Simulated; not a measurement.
## Zr: from a starting cell to a relaxed one

The start is a relaxed Zr cell displaced along its unstable phonon at q = (½, 0, 0) of its primitive reciprocal cell (103i cm⁻¹), largest move 0.15 Å. Cell shape, volume and atoms are optimised at zero target pressure with r2SCAN (plane waves to 500 eV, PAW, scalar-relativistic). The first steps use a coarse 13×13×13 k-mesh.

Input geometry:
```
Zr
1.0
   -3.58008     3.58008     3.58008
    1.79004    -1.79004     1.79004
    1.79004     1.79004    -1.79004
Zr
2
Direct
  0.00000   0.97037   0.02963
  0.50000   0.02963   0.97037
```

| Quantity | Value |
|---|---|
| Largest initial force | 0.28 eV/Å, on Zr1, Zr2 (atoms numbered as listed) |
| Energy released | 0.08 eV/atom |
| Volume change | +2.4 %, from 22.94 to 23.50 Å³/atom |
| Relative to the parent | It does not go back: it reaches P6₃/mmc (No. 194), hcp (Mg type), 0.12 eV/atom below the parent |
| Shortest distances (start → end) | The closest pairs of elements (up to four, under 3.6 Å), start → end: Zr–Zr 3.10 → 3.19 Å |
| Optimiser moves | 11 |

The end point of the relaxation:

Space group P6₃/mmc (No. 194); a = 3.246 Å, b = 3.246 Å, c = 5.151 Å, α = 90.00°, β = 90.00°, γ = 120.00°

```
atom  site  symmetry       x       y       z
----  ----  --------  ------  ------  ------
Zr      2c      -6m2  0.3333  0.6667  0.2500
```

Final values are on a 16×16×9 k-mesh of the relaxed cell. No spin polarisation in the result.

The run could not lose the symmetry of its start.

Of the parent cell (Im-3m (No. 229)): This is a known allotrope of Zr, reached from a generated start. Known forms of Zr include space group No. 194.
